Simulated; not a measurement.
Data:

Ce:
```
CELL_PARAMETERS angstrom
      2.79954     1.61953     0.00000
     -2.79954     1.61953     0.00000
     -1.86975     0.00000     2.64491
ATOMIC_POSITIONS crystal
  Ce 0.00000 0.00000 0.50000
```

This is the PBEsol-relaxed structure.

Task: All from plane-wave PAW PBEsol, unless another level is named. Estimate the density of states at the Fermi level.

Result: 1.7 states/eV per atom (mean over ±0.08 eV).

Space group C2/m (nearly fcc (Cu type)). The cell lies within 0.08 Å of space group Fm-3m (fcc (Cu type)), so the lower symmetry may be a remainder of the relaxation. The PBEsol relaxation kept the symmetry of its start. No spin polarisation was allowed. The 4f shell is in the valence. No Hubbard U is applied. Scalar-relativistic: spin–orbit coupling is off unless named, which matters more the heavier the elements.

Potentials: the later of the program's two PAW sets.
